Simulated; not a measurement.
A starting guess for SnO:

```yaml
crystal:
  lattice:
    - [2.82332, 0.00000, 0.00000]
    - [0.00000, 2.82332, 0.00000]
    - [0.00000, 0.00000, 2.82332]
  atoms:
    - { symbol: Sn, position: [0.00000, 0.00000, 0.00000] }
    - { symbol: O, position: [0.50000, 0.50000, 0.50000] }
```

Q: What pressure does plane-wave PAW PBEsol find here?

A: 53.2 GPa.

Q: Cell and atoms are relaxed under the start's symmetry. What changes?

A: The volume grows by 30.0 % and the energy changes by -445 meV/atom; space group Pm-3m. Structure at the end of this first relaxation, on a coarse k-mesh:
```yaml
crystal:
  lattice:
    - [3.08110, 0.00000, 0.00000]
    - [0.00000, 3.08110, 0.00000]
    - [0.00000, 0.00000, 3.08110]
  atoms:
    - { symbol: Sn, position: [0.00000, 0.00000, 0.00000] }
    - { symbol: O, position: [0.50000, 0.50000, 0.50000] }
```

A made-up cell: these elements were put on the sites of a structure type; neither database checked (COD, Materials Project) lists it. It is not the phase usual at ambient conditions (space group No. 129). Symmetry was held in the PBEsol relaxation; its stability against distortions is not shown here. Scalar-relativistic: spin–orbit coupling is off unless named, which matters more the heavier the elements.

Potentials: the later of the program's two PAW sets.
